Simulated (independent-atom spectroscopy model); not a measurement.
X-ray reflectivity of Co / SnO₂ / WSe₂ / LiNbO₃ / GaAs

Calculated: specular X-ray reflectivity by Parratt recursion with Névot-Croce roughness and Henke factors; no beam divergence or background; θ is the grazing angle of incidence, not 2θ. Photon energy 10000 eV; layers from the top.

```
 layer  density (g/cm³)  thickness (nm)  roughness of its top (nm)
    Co             7.61            5.12                       0.75
  SnO₂             6.69            45.6                       0.73
  WSe₂             8.85            23.4                       0.63
LiNbO₃             4.59            31.9                       0.72
  GaAs             5.32       substrate                       0.12
```

(θ (°), log₁₀ R): (0.060, -0.02), (0.070, -0.02), (0.080, -0.02), (0.090, -0.03), (0.100, -0.03), (0.110, -0.03), (0.120, -0.04), (0.130, -0.04), (0.140, -0.04), (0.150, -0.05), (0.160, -0.05), (0.170, -0.06), (0.180, -0.06), (0.190, -0.07), (0.200, -0.07), (0.210, -0.08), (0.220, -0.09), (0.230, -0.10), (0.240, -0.11), (0.250, -0.13), (0.260, -0.15), (0.270, -0.18), (0.280, -0.26), (0.290, -0.40), (0.300, -0.58), (0.310, -0.62), (0.320, -0.75), (0.330, -0.87), (0.340, -0.92), (0.350, -1.00), (0.360, -0.95), (0.370, -1.22), (0.380, -1.28), (0.390, -1.12), (0.400, -1.26), (0.410, -1.48), (0.420, -1.41), (0.430, -1.43), (0.440, -1.62), (0.450, -1.58), (0.460, -1.50), (0.470, -1.70), (0.480, -1.99), (0.490, -1.82), (0.500, -1.70), (0.510, -1.84), (0.520, -2.12), (0.530, -2.11), (0.540, -2.00), (0.550, -2.13)

The reflectivity stays below one half from 0.29° on. Away from its ends the grid shows 6 minima deeper than 0.02 in log₁₀ R, and log₁₀ R is -2.1 at 0.55°. Above the critical angle this step would barely resolve the fastest fringes.
